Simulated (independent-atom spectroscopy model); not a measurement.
## CmIr₂: calculated X-ray and electron spectroscopy data

Density 19.405 g/cm³ (from a cell in the Crystallography Open Database); formula mass 631 g/mol; mass fractions Cm 39.1 %, Ir 60.9 %.

**Photoelectron survey.** Simulated without chemical shifts from Dirac-Slater cross sections, dipole angular factors and TPP-2M paths; analyser transmission is flat. The TPP-2M gap parameter is set to 0, which shortens the paths if the solid is an insulator. At this photon energy non-dipole terms are ignored and TPP-2M is extrapolated. Listed are full shells bound by more than 14 eV, with kinetic energy above 150 eV and area above 1 % of the strongest (a doublet is listed only if both partners pass the cuts on binding and kinetic energy, and then whole if its stronger partner passes 1 %); Auger lines and the 2s levels of N, O and F are left out, and shallow levels are bands in real solids.

Conditions: photon energy 9251.7 eV, 54.7° between source and analyser.

```csv
binding energy (eV),assignment,relative intensity
16.0,Cm 6p3/2,1.3
30.0,Cm 6p1/2,0.80
48.0,Ir 5p3/2,4.8
60.8,Ir 4f7/2,1.5
63.0,Ir 5p1/2,3.0
63.8,Ir 4f5/2,1.2
95.2,Ir 5s,3.2
110.0,Cm 5d5/2,6.1
124.0,Cm 5d3/2,4.9
229.0,Cm 5p3/2,8.0
296.3,Ir 4d5/2,17.2
311.9,Ir 4d3/2,13.2
313.0,Cm 5p1/2,4.4
383.0,Cm 5s,3.5
470.0,Cm 4f7/2,6.2
484.0,Cm 4f5/2,5.2
495.8,Ir 4p3/2,28.4
577.8,Ir 4p1/2,16.8
691.1,Ir 4s,15.0
862.0,Cm 4d5/2,28.2
916.0,Cm 4d3/2,22.0
1207.0,Cm 4p3/2,29.3
1498.0,Cm 4p1/2,15.0
1684.0,Cm 4s,11.2
2040.0,Ir 3d5/2,72.1
2116.0,Ir 3d3/2,54.5
2551.0,Ir 3p3/2,100.0
2909.0,Ir 3p1/2,55.3
3174.0,Ir 3s,42.3
4009.0,Cm 3d5/2,89.9
4224.0,Cm 3d3/2,68.1
4838.0,Cm 3p3/2,68.2
5937.0,Cm 3p1/2,26.0
6337.0,Cm 3s,15.5
```

**Electron-excited X-ray lines.** Calculated thin-foil intensities (RBEB ionisation, xraylib yields and rates) for an ideal detector. Only a fixed set of main lines is modelled (Kα, Kβ; from Sc Lℓ, Lη, Lα, Lβ1-4,6,15, Lγ1-3; from Gd Mα and Mβ, which are rough), and Siegbahn partners within 80 eV are merged at their weighted mean. Lines under 0.5 % are left out.

Conditions: 80 keV beam, spectrum up to 20 keV.

| energy (keV) | assignment | relative intensity |
| --- | --- | --- |
| 1.979 | Ir Mα1,2 | 100.0 |
| 2.052 | Ir Mβ | 38.6 |
| 3.538 | Cm Mα1,2 | 60.3 |
| 3.740 | Cm Mβ | 35.8 |
| 8.041 | Ir Lℓ | 2.4 |
| 9.167 | Ir Lα1,2 | 50.5 |
| 10.510 | Ir Lβ4 | 3.1 |
| 10.525 | Ir Lβ6 | 0.60 |
| 10.708 | Ir Lβ1 | 18.4 |
| 10.868 | Ir Lβ3 | 3.7 |
| 10.919 | Ir Lβ2,15 | 9.2 |
| 12.513 | Ir Lγ1 | 3.5 |
| 12.633 | Cm Lℓ | 1.2 |
| 12.841 | Ir Lγ2 | 0.77 |
| 12.924 | Ir Lγ3 | 0.99 |
| 14.746 | Cm Lα2 | 1.8 |
| 14.961 | Cm Lα1 | 15.7 |
| 18.103 | Cm Lβ2,15 | 3.8 |
| 18.589 | Cm Lβ4 | 0.66 |
| 19.427 | Cm Lβ1 | 4.1 |
| 19.688 | Cm Lβ3 | 0.51 |

**Electron mean free paths.** Computed with TPP-2M (inelastic) and free-atom Dirac partial waves (elastic, transport); the effective attenuation length for overlayers is L = λ(1 − 0.738 ω) with albedo ω = λ/(λ + λ_tr). The TPP-2M gap parameter is set to 0, which shortens the paths if the solid is an insulator. Both formulas are extrapolated above 2 keV.

TPP-2M valence count per formula unit: 28; free-electron plasmon energy 26.7 eV.

```csv
energy (eV),inelastic λ (nm),elastic (nm),transport (nm),albedo,attenuation length (nm)
317,0.631,0.339,1.57,0.286,0.498
700,1.04,0.486,1.97,0.345,0.774
1200,1.52,0.623,2.92,0.343,1.14
1400,1.71,0.669,3.35,0.338,1.28
1860,2.12,0.767,4.43,0.323,1.61
5000,4.63,1.27,14.4,0.243,3.80
8000,6.81,1.64,27.3,0.200,5.81
10000,8.20,1.85,37.0,0.181,7.10
```

**Photon attenuation.** Mixture-rule values, computed from tabulated elemental coefficients (Elam et al. 2002): photoabsorption, coherent and incoherent scattering.

```
hν (keV)  μ/ρ (cm²/g)  half-value layer (mm)  photo (%)  coherent (%)  incoherent (%)
       5        773.7               0.000462       98.9           1.1             0.0
     5.9        515.5               0.000693       98.5           1.5             0.0
    9.69        157.4                0.00227       96.6           3.3             0.0
   17.48        82.79                0.00431       96.5           3.5             0.1
      20        76.42                0.00467       96.7           3.2             0.1
      50        9.091                 0.0393       91.4           7.6             1.0
     100        3.836                 0.0931       91.6           5.8             2.6
   140.5        2.562                  0.139       91.4           4.9             3.7
     300       0.4410                  0.810       74.6           7.2            18.2
```
